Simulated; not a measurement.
## RaMg (CuAu-type structure)

Method: PBEsol, scalar-relativistic; no spin polarisation; PAW, 600 eV, Γ-centred 8×8×8 mesh, 0.05 eV Gaussian smearing. The datasets are the program's generated set soft_2.

```
CELL_PARAMETERS angstrom
4.32154 0.00000 0.00000
0.00000 4.32154 0.00000
0.00000 0.00000 4.54850
ATOMIC_POSITIONS crystal
Ra 0.00000 0.00000 0.00000
Mg 0.50000 0.50000 0.50000
```

The start was a prototype's sites filled with these elements, not a measured cell.

The cell above was scaled in volume, and shape and atoms were relaxed at each volume within its symmetry. Energies are counted from the cell above.

| V (Å³/atom) | ΔE (meV/atom) | P from the stress (GPa) |
| --- | --- | --- |
| 40.774 | 3.79 | 0.71 |
| 41.624 | 0.94 | 0.34 |
| 42.473 | 0.00 | 0.00 |
| 43.323 | 0.81 | -0.31 |
| 44.172 | 3.23 | -0.60 |

Q: Do the energies and the pressures agree? Compare −ΔE/ΔV between neighbouring points (1 meV/Å³ = 0.1602 GPa) with the mean of their pressures.

A: 
```
interval (Å³/atom)  −ΔE/ΔV (GPa)  mean P (GPa)
    40.77 to 41.62           0.5           0.5
    41.62 to 42.47           0.2           0.2
    42.47 to 43.32          -0.2          -0.2
    43.32 to 44.17          -0.5          -0.5
```
They differ by 0.01 GPa at most.

Q: What do the two routes give for V0, B0 and B0′?

A: A third-order Birch–Murnaghan fit of the energies: V0 = 42.49 Å³/atom, B0 = 16.5 GPa, B0′ = 3.1. A polynomial of P in ln V, with B = −dP/d ln V at P = 0: V0 = 42.47 Å³/atom, B0 = 16.3 GPa, B0′ = 3.4.

B0·V0 = 16.5 GPa × 42.49 Å³ = 4.37 eV/atom sets the scale: near the minimum ΔE ≈ ½ B0 V0 x², with x = V/V0 − 1, and a pressure of 0.16 GPa squeezes the volume by about 1 %. At the ends of the curve: x = −4.0 % predicts 3.6 meV/atom and the run gives 3.8; x = +3.9 % predicts 3.4 meV/atom and the run gives 3.2. The curve is steeper than the parabola on the compressed side and flatter on the expanded side: the bulk modulus rises with pressure.

These numbers lack spin–orbit coupling. The run is a metal.

Wall time of the runs with 2 atoms in the input, where recorded: PBEsol fixed-volume relaxation (4 runs), 6.4 to 7.4 s each; PBEsol single point, 9.1 s. They ran on 4 threads (processor not recorded). This isn't a like-for-like benchmark. The program was a development build.
